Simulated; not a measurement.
The relaxed structure here is a generated cell of NbP: the first start was made by placing the elements on the sites of a structure type, and the end was not matched to a known phase here, so it may be hypothetical.

One stationary structure of NbP. Level of theory: PBE (plane waves to 420 eV, PAW, scalar-relativistic).

```cif
data_Nb2P2
_chemical_formula_sum 'Nb2 P2'
_space_group_name_H-M_alt 'P 1'
_space_group_IT_number 1
_cell_length_a 3.58279
_cell_length_b 4.88007
_cell_length_c 4.63172
_cell_angle_alpha 90.000
_cell_angle_beta 112.695
_cell_angle_gamma 90.000
loop_
_space_group_symop_operation_xyz
  'x, y, z'
loop_
_atom_site_label
_atom_site_type_symbol
_atom_site_fract_x
_atom_site_fract_y
_atom_site_fract_z
_atom_site_occupancy
Nb1 Nb 0.81345 0.25000 0.62695 1
Nb2 Nb 0.18655 0.75000 0.37305 1
P1 P 0.11780 0.25000 0.23477 1
P2 P 0.88220 0.75000 0.76523 1
```

### Question
Determine the symmetry and give the standard cell with its independent sites.

### Answer
Space group Cmcm (No. 63); a = 3.5828 Å, b = 8.5462 Å, c = 4.8801 Å, α = β = γ = 90.00°

```tsv
atom	site	symmetry	x	y	z
Nb	4c	m2m	0.0000	0.1865	0.7500
P	4c	m2m	0.0000	0.1174	0.2500
```

### Question
Give the shortest distances between elements (the closest pairs, up to four, under 3.6 Å).

### Answer
Nb–P 2.45 Å; P–P 3.16 Å; Nb–Nb 3.22 Å.

- Volume per atom: 18.68 Å³
- Band gap: no gap (metallic)
- Density of states at the Fermi level: about 0.58 states/eV/atom (0.05 eV Fermi–Dirac broadening, 14×10×11 k-mesh)

No spin polarisation in the result.

The run could not lose the symmetry of its start: the end is stationary, and may be a saddle point rather than a minimum.
